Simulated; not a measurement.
Input deck for the program, then the block of the output on the nuclei.

The cell is a computed structure from the Materials Project (it need not be an observed phase), atoms as given.

```yaml
crystal:
  lattice:
    - [4.3460853832, 0.0, 0.0]
    - [-2.1730426916, 3.7638203488, 0.0]
    - [0.0, 0.0, 7.08983988]
  atoms:
    - { symbol: Cd, position: [0.6666666667, 0.3333333333, 0.49995336] }
    - { symbol: Cd, position: [0.3333333333, 0.6666666667, 0.99995336] }
    - { symbol: Se, position: [0.6666666667, 0.3333333333, 0.87590664] }
    - { symbol: Se, position: [0.3333333333, 0.6666666667, 0.37590664] }
kpoints:
  mp_grid: { grid: [7, 7, 4] }
scf:
  occupations: { method: fermi_dirac, width: 0.02 }
hamiltonian:
  xc: pbe
  pseudopotentials: { kind: paw }
output:
  forces: true
  stress: true
  populations: true
  efg: { contact_densities: true }
  write_density: true
  write_potential: true
  elf: true
  volumetric_format: npy
```

```sh
dft run input.yaml --threads 1 --pin off --max-ram 2560MiB --backend cpu --events-out ev --progress --plain --runs-dir out
```

Of the output, the block on the nuclei alone is shown; the set-up, the SCF iterations, energies, forces and stress are cut. One atom of each set with nearly equal values is shown.

```
--- PAW observables at the nuclei: V_zz in 10²¹ V/m², potentials from the cell's mean, atoms counted from 1 ---
  atom   1  Cd V_zz =    +0.236013   η = 0.0000   by run symmetry: allowed
            electrostatic potential = -7703.824169 V   contact ρ = 1035909.140691 e/Å³
  atom   3  Se V_zz =    +0.134292   η = 0.0000   by run symmetry: allowed
            electrostatic potential = -4709.481473 V   contact ρ = 262877.142632 e/Å³
```

Hardware: 1 thread of Intel Xeon 6975P-C (Granite Rapids) (x86_64; 44 cores open to the job, memory cap 2.5 GiB, no GPU), a shared host with a load of 0.8 a core. Wall time 13 s, CPU time 13 s, peak memory 0.48 GiB.

Without spin–orbit coupling (the program notes it for Cd) the gradients can shift by some per cent, and by up to a factor of two, as the program warns. With a gap of 0.6 eV on this mesh, small gradients can still move by 0.1 × 10²¹ V/m² or more as the k-mesh gets denser.
